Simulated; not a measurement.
Problem. MnPt$_{3}$ (Cu3Au type, space group No. 221) is relaxed with PBE in a plane-wave PAW code. What lattice parameters of the conventional cell result?

Solution. a = 3.928 Å.

Space group Pm-3m (Cu3Au type). The workflow started from an entry of the Crystallography Open Database (COD). Its standing as an ambient phase is unchecked. The cell was relaxed with PBE under the symmetry of its start; whether a distortion lowers the energy is not shown. The final state is ferromagnetic, chosen from 4 collinear starts compared on coarse meshes (ties went to the first, and starts can fall back to one state), not a proven ground state. Spin–orbit coupling is left out wherever it is not named.

Potentials: the later of the program's two PAW sets.
